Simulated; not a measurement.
Task: Monolayer RuF$_{3}$ (BiI3-type, P-31m in the vacuum cell, 8 atoms) is relaxed with the unnamed program at the r²SCAN+D4 level (PAW). What in-plane lattice and thickness result?

Result: a = 5.198 Å; 2.14 Å between the outermost nuclei.

Band gap: 0.43 eV (direct). Valence-band maximum: at Γ. Conduction-band minimum: at Γ. Ionisation potential (Kohn–Sham): 6.70 eV. Electron affinity (Kohn–Sham): 6.28 eV. Electron effective mass, in the valley at Γ: 2.5 mₑ. Hole effective mass, in the valley at Γ: band 1: 6.7 mₑ; band 2: 2.1 mₑ. Magnetic order: ferromagnetic. Net moment: 0.25 μB per atom.

The layer was typed in or built on a layer type; whether it exists free-standing was not checked. Symmetry was held in the r²SCAN+D4 relaxation; its stability against distortions is not shown here. Magnetic state: ferromagnetic, chosen from 3 collinear starts compared on coarse meshes (ties went to the first, and starts can fall back to one state), not a proven ground state. Other orbital occupations within this spin state were not tried. No Hubbard U is applied. Scalar-relativistic: spin–orbit coupling is off unless named, which matters more the heavier the elements.

Potentials: the later of the program's two PAW sets.
